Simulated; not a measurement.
# Two-dimensional Y2NO2, first-principles data

Y2NO2:
```yaml
crystal:
  lattice:
    - [3.52518, 0.00000, 0.00000]
    - [-1.76259, 3.05289, 0.00000]
    - [0.00000, 0.00000, 36.00000]
  atoms:
    - { symbol: O, position: [0.33333, 0.66667, 0.43604] }
    - { symbol: Y, position: [0.66667, 0.33333, 0.45617] }
    - { symbol: N, position: [0.00000, 0.00000, 0.49943] }
    - { symbol: Y, position: [0.33333, 0.66667, 0.54005] }
    - { symbol: O, position: [0.00000, 0.00000, 0.56396] }
```
The run is spin-polarised; directions of the spins, atom by atom: 0 0 ↑ 0 0 (main moment only, 0.7 μB on N; the last O carries a smaller one of 0.3 μB in the same direction).
Free-standing layer in the xy plane with vacuum along z and no interaction between images.

Method: r²SCAN+D4 (plane waves, PAW). Lattice and atoms are relaxed at this level; other levels are named.

Structure:

```json
{
 "In-plane lattice": "a = 3.525 Å",
 "distance_between_the_outermost_nuclei": "4.61 Å"
}
```

Electronic structure:

```json
{
  "band_gap": "1.45 eV (indirect)",
  "valence_band_maximum": "at Γ",
  "conduction_band_minimum": "at K",
  "Ionisation potential (Kohn–Sham)": "6.27 from the upper, 6.44 eV from the lower vacuum level",
  "Electron affinity (Kohn–Sham)": "4.82 from the upper, 4.98 eV from the lower vacuum level",
  "Electron effective mass, in the valley at K": "1.8 mₑ",
  "Hole effective mass, in the valley at Γ": "band 1: 1.5 mₑ; band 2: 0.58 mₑ",
  "step_of_the_vacuum_level_across_the_layer": "0.16 eV"
}
```

Magnetism:

```json
{
  "magnetic_order": "ferromagnetic",
  "net_moment": "0.20 μB per atom"
}
```

Charges:

```json
{
  "bader_charges": "O -1.40 to -1.27, Y +2.10 to +2.13, N -1.56 e"
}
```

Space group P3m1 (M2XT2 MXene (mixed sites)-type). The layer was typed in or built on a layer type; whether it exists free-standing was not checked. Symmetry was held in the r²SCAN+D4 relaxation; whether a distortion lowers the energy is not shown. Spin order of the final state: ferromagnetic, chosen from 2 collinear starts compared on coarse meshes (ties went to the first, and starts can fall back to one state), not a proven ground state. Other orbital occupations within this spin state were not tried. No Hubbard U is applied. Scalar-relativistic: spin–orbit coupling is off unless named, which matters more the heavier the elements.

Potentials: the later of the program's two PAW sets.
